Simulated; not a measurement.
PbSe (rock salt, Fm-3m) under volume change, r²SCAN (plane waves, PAW), scaled uniformly.

| V (Å³/atom) | E − E(relaxed) (meV/atom) | P (GPa) | gap on the k-mesh (eV) |
|---|---|---|---|
| 26.816 | 45.5 | 5.98 | 0.31 |
| 27.700 | … | … | … |
| 28.584 | … | … | … |
| 29.468 | 0.0 | 0.01 | 0.66 |
| 30.352 | 4.0 | -1.42 | 0.76 |
| 31.236 | 15.3 | -2.63 | 0.83 |
| 32.120 | 32.7 | -3.66 | 0.90 |

Q: Complete the blanks.

A: 
- 28.584, E − E(relaxed) (meV/atom): 4.5
- 28.584, P (GPa): 1.68
- 28.584, gap on the k-mesh (eV): 0.56
- 27.700, E − E(relaxed) (meV/atom): 19.1
- 27.700, P (GPa): 3.65
- 27.700, gap on the k-mesh (eV): 0.45

Q: What does a third-order Birch–Murnaghan fit give for V₀, B₀ and B′?

A: V₀ = 29.47 Å³/atom, B₀ = 51.4 GPa, B′ = 4.4.

Q: How does the gap respond to pressure near equilibrium?

A: dE_g/d ln V ≈ 3.2 eV, so dE_g/dP = −(dE_g/d ln V)/B₀ ≈ -63 meV/GPa (for the gap sampled on this mesh).

The relaxation with r²SCAN started from a hypothetical cinnabar-type cell (P3_221) and ended in rock salt, with a volume change of -16 % from that start. Spin–orbit coupling is left out wherever it is not named.

Potentials: the later of the program's two PAW sets.
